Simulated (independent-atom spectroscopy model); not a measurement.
**X-ray fluorescence of Li₄Mn₃O₇**

Material: Li₄Mn₃O₇, density 3.922 g/cm³ (from a DFT-relaxed cell). Calculated with the Sherman equation for a thick sample under monochromatic light: primary fluorescence only, ideal detector. Only a fixed set of main lines is modelled (Kα, Kβ; from Sc Lℓ, Lη, Lα, Lβ1-4,6,15, Lγ1-3; from Gd Mα and Mβ, which are rough), and Siegbahn partners within 80 eV are merged at their weighted mean. Lines under 1 keV or 0.3 % are left out.

Conditions: 15 keV photons, incidence 45°, take-off 45° from the surface.

```tsv
energy (keV)	assignment	relative intensity	depth (μm)
5.895	Mn Kα1,2	100.0	22
6.490	Mn Kβ1,3	15.8	26
```

The depth is the 1/e sampling depth of each line in this geometry.

No peak is listed for Li, O: its lines are not excited, lie outside the range or fall under the cut.
